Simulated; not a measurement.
**Bi2Te2Pb2S3 and a variant**

Base: an entry of the Crystallography Open Database (COD; perhaps a calculated or model structure) whose atoms were relaxed with PBE, the cell held.

```
Bi Te Pb S
1.0
     4.26052    0.00000    0.00000
    -2.13026    3.68972    0.00000
     0.00000    0.00000   33.81797
Bi Te Pb S
4 4 4 6
Direct
  0.33333 0.66667 0.20293
  0.66667 0.33333 0.79707
  0.33333 0.66667 0.39807
  0.66667 0.33333 0.60193
  0.33333 0.66667 0.74408
  0.66667 0.33333 0.25592
  0.00000 0.00000 0.34507
  0.00000 0.00000 0.65493
  0.33333 0.66667 0.89896
  0.66667 0.33333 0.10104
  0.00000 0.00000 0.00000
  0.00000 0.00000 0.50000
  0.00000 0.00000 0.84882
  0.00000 0.00000 0.15118
  0.33333 0.66667 0.05044
  0.66667 0.33333 0.94956
  0.33333 0.66667 0.55024
  0.66667 0.33333 0.44976
```

Atom numbers follow the list; atoms alike are taken as one site, whose name carries the number of the first.

Computed with an electronic-structure code: DFT, PBE, plane waves and PAW, scalar-relativistic, 420 eV cutoff, Γ-centred 8×8×1 k-points, Fermi–Dirac smearing 0.02 eV.

Gradients in 10²¹ V/m², for some of the sites:

```tsv
site	atoms	V_zz base	η base	V_zz variant	η variant
Bi1	1	-0.73	0.00	-12.42	0.82
Bi3	3	-0.78	0.00	-1.48	0.90
Bi4	4	-0.78	0.00	-0.78	0.02
Te6	6	0.95	0.00	-3.97	0.52
Te7	7	1.06	0.00	1.26	0.42
Te8	8	1.06	0.00	1.06	0.02
Pb9	9	0.70	0.00	0.71	0.09
Pb10	10	0.70	0.00	1.17	0.95
Pb11	11	0.62	0.00	0.65	0.42
Pb12	12	0.85	0.00	0.86	0.17
S14	14	0.093	0.00	-1.06	0.93
S18	18	0.091	0.00	0.096	0.29
S15	15	-0.34	0.00	-0.37	0.58
S16	16	-0.34	0.00	-0.34	0.14
```

Q: Which change was made?
A. x and y stretched by 1 %, ions relaxed
B. atom 6 (Te) moved by 0.15 Å along (0.150, 0.000, 0.000) Å
C. volume scaled by 0.97, ions relaxed
D. volume scaled by 1.03, ions relaxed

A: B. It leaves 18 symmetry-distinct sites where the base has 10, which no other option does. The largest change of V_zz along a kept axis is on Bi3, from -0.78 to -1.48. The whole tensor moves most on Bi1, by 12.35 along its most changed direction. Small gradients that grow severalfold: S14 (0.093 to -1.06). In per cent, |V_zz| changes by 0 to +88 on Bi, 0 to +19 on Te, 0 to +67 on Pb (all sites that start above 0.5, bar those whose gradient vanishes or changes sign or whose main axis turns by over 40°). Where |V_zz| stays above 0.1 and the axes keep their order, η moves most on Pb10, from 0.00 to 0.95. On Te6, Bi1, S14 the largest principal value lies along another axis in the second run, so the two V_zz can't be compared directly. The table leaves out 4 of the 18 sites, with |V_zz| up to 0.95; their tensors move by 0.02 at most along any direction. The statements above cover all sites.

Spin–orbit coupling is left out, which by the program's warning shifts gradients at and beside heavy atoms such as Bi and Pb by some per cent, and by up to a factor of two. With a gap of 0.4 eV on this mesh, small gradients can still move by 0.1 × 10²¹ V/m² or more as the k-mesh gets denser.
For the variant: The atoms aren't relaxed after the move (largest force 0.6 eV/Å).

Time and hardware: 5 timed runs behind this (inputs of 18 atoms) took 40 s to 2 min of wall time each (median 46 s), on 4 threads of Arm Neoverse V1. Launch command: `dft run input.yaml --threads 4 --pin off --max-ram 8192MiB --backend cpu --events-out ev --progress --plain --runs-dir out`. The hosts were shared with other jobs. The program was a development build.
